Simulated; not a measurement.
# Compressing InBi

Level of theory: DFT PBEsol, scalar-relativistic, plane waves, PAW. Settings: 420 eV cutoff, 8×8×8 k-mesh, Gaussian smearing of 0.10 eV, no spin polarisation.

Reference structure (relaxed):

```yaml
crystal:
  lattice:
    - [4.89608, 0.00000, 0.00000]
    - [0.00000, 4.89608, 0.00000]
    - [0.00000, 0.00000, 4.87075]
  atoms:
    - { symbol: In, position: [0.50000, 0.50000, 0.00000] }
    - { symbol: In, position: [0.00000, 0.00000, 0.00000] }
    - { symbol: Bi, position: [0.50000, 0.00000, 0.40019] }
    - { symbol: Bi, position: [0.00000, 0.50000, 0.59981] }
```

Cell and atoms are relaxed at each pressure within the symmetry of the start, at zero temperature, so transitions that lower the symmetry aren't seen. The k-mesh given is that at zero pressure and may differ at others. a, b and c are the lengths of the cell vectors above. 

Spin–orbit coupling is left out, which can shift energies with elements as heavy as these.

```
P (GPa) V (Å³/atom) V/V0  a (Å) b (Å) c (Å)  ΔH (eV/atom) space group
     -1        29.94  1.026  4.924  4.924  4.939        -0.185  P4/nmm (129)
      0        29.19  1.000  4.896  4.896  4.871         0.000  P4/nmm (129)
      1        28.55  0.978  4.870  4.870  4.816         0.180  P4/nmm (129)
      4        26.92  0.922  4.845  4.845  4.588         0.699  P4/nmm (129)
     12        24.33  0.834  4.712  4.712  4.384         1.976  P4/nmm (129)
     25        21.61  0.740  4.937  4.937  3.546         3.816  P4/mmm (123)
     50        19.07  0.653  4.766  4.766  3.359         6.969  P4/mmm (123)
     90        16.85  0.577  4.589  4.589  3.201        11.430  P4/mmm (123)
```

Cost: 8 runs of about 17 core-minutes in all, on Intel Xeon Platinum 8488C (Sapphire Rapids) (shared hosts).